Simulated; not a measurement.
C:
```
C
1.0
    1.23238     0.71151     6.95973
   -1.23238     0.71151     6.95973
    0.00000    -1.42303     6.95973
C
4
Cartesian
  0.00000   0.00000  19.18882
  0.00000   0.00000   1.69036
  0.00000   0.00000   5.26902
  0.00000   0.00000  15.61016
```

Relaxed with PBE+D3(BJ). Special points in fractions of this cell's reciprocal vectors: Γ (0.000, 0.000, 0.000); T (0.500, 0.500, 0.500); H2 (0.826, 0.174, 0.500); H0 (0.500, -0.174, 0.174); L (0.500, 0.000, 0.000); S0 (0.337, -0.337, 0.000); S2 (0.663, 0.000, 0.337); F (0.500, 0.000, 0.500).

Q: List the band energies nearest the Fermi level at these points for DFT-PBE+D3(BJ) with PAW potentials.

A: In eV from the Fermi level; about four levels below and three above (degenerate sets whole), none deeper than 8.9 eV; points with the same levels are listed once.

```json
[
 {"k": "Γ", "below": "-3.06 -3.06 -3.06 -3.06", "above": "3.97 8.32 8.32"},
 {"k": "T", "below": "-3.07 -3.07 -3.05 -3.05", "above": "6.09 6.60 8.30 8.30"},
 {"k": "H2", "below": "-0.35 -0.31 -0.05", "above": "0.58 9.78 11.24"},
 {"k": "L", "below": "-6.45 -6.44 -2.81 -1.99", "above": "1.21 2.18 7.33"},
 {"k": "S0", "below": "-0.39 -0.24", "above": "0.01 0.49 9.78"},
 {"k": "F", "below": "-6.47 -6.43 -2.49 -2.35", "above": "1.52 1.81 7.21"}
]
```

Space group R-3m. The first step of the workflow began from a Materials Project structure, measured or hypothetical; the Crystallography Open Database files this formula in space group No. 166, but the cells were not matched. It is not the phase usual at ambient conditions (space group No. 194, 227). The cell was relaxed with PBE+D3(BJ) under the symmetry of its start; whether a distortion lowers the energy is not shown. The Fermi level of a semimetal is unsure by some 0.05 eV on such meshes.

Potentials: the later of the program's two PAW sets.
